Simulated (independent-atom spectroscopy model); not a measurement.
Calculated for a thin film: kinematic factor at the mean atomic weight, Rutherford cross section in the laboratory frame with L'Ecuyer screening, area = atoms × cross section. Energy loss, isotope splitting and nuclear resonances are left out, resolution is ideal, and atoms about as light as the ion give no peak. Conditions: 2 MeV ⁴He ions, scattering angle 120°.

Question: Which composition gives this spectrum?

```
energy (keV)  relative intensity
        1423                28.3
        1747               100.0
```

In this model the signal per atom, relative to the largest, is 0.189 for the peak at 1423, 1.00 for the peak at 1747.

A. Y₂Cl₃
B. Y₂Cl
C. YCl₃
D. YCl

Answer: A. Assignments: 1423 Cl, 1747 Y. Intensity over signal per atom gives Cl 28.3/0.189 ≈ 150, Y 100.0/1.00 ≈ 100, in the ratio 3 : 2.
